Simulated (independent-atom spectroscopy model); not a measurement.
# X-ray reflectivity of Bi₂Se₃ / Ru / AlAs / CuO / Al₂O₃

Simulated: specular X-ray reflectivity by Parratt recursion with Névot-Croce roughness and Henke factors; no beam divergence or background; θ is the grazing angle of incidence, not 2θ. Photon energy 8047.8 eV; layers from the top.

```
 layer  density (g/cm³)  thickness (nm)  roughness of its top (nm)
Bi₂Se₃             5.94            50.5                       0.76
    Ru            11.32            42.8                       0.18
  AlAs             3.49            9.98                       0.16
   CuO             6.07            3.01                       0.42
 Al₂O₃             3.95       substrate                       0.62
```

(θ (°), log₁₀ R): (0.060, -0.01), (0.070, -0.02), (0.080, -0.02), (0.090, -0.02), (0.100, -0.03), (0.110, -0.03), (0.120, -0.03), (0.130, -0.03), (0.140, -0.04), (0.150, -0.04), (0.160, -0.05), (0.170, -0.05), (0.180, -0.05), (0.190, -0.06), (0.200, -0.06), (0.210, -0.07), (0.220, -0.07), (0.230, -0.08), (0.240, -0.09), (0.250, -0.10), (0.260, -0.11), (0.270, -0.13), (0.280, -0.15), (0.290, -0.18), (0.300, -0.22), (0.310, -0.31), (0.320, -0.46), (0.330, -0.55), (0.340, -0.70), (0.350, -1.15), (0.360, -0.89), (0.370, -0.70), (0.380, -0.89), (0.390, -1.86), (0.400, -1.43), (0.410, -0.82), (0.420, -0.74), (0.430, -0.96), (0.440, -1.66), (0.450, -1.54)

The reflectivity stays below one half from 0.31° on. Away from its ends the grid shows 3 minima deeper than 0.02 in log₁₀ R, and log₁₀ R is -1.5 at 0.45°.
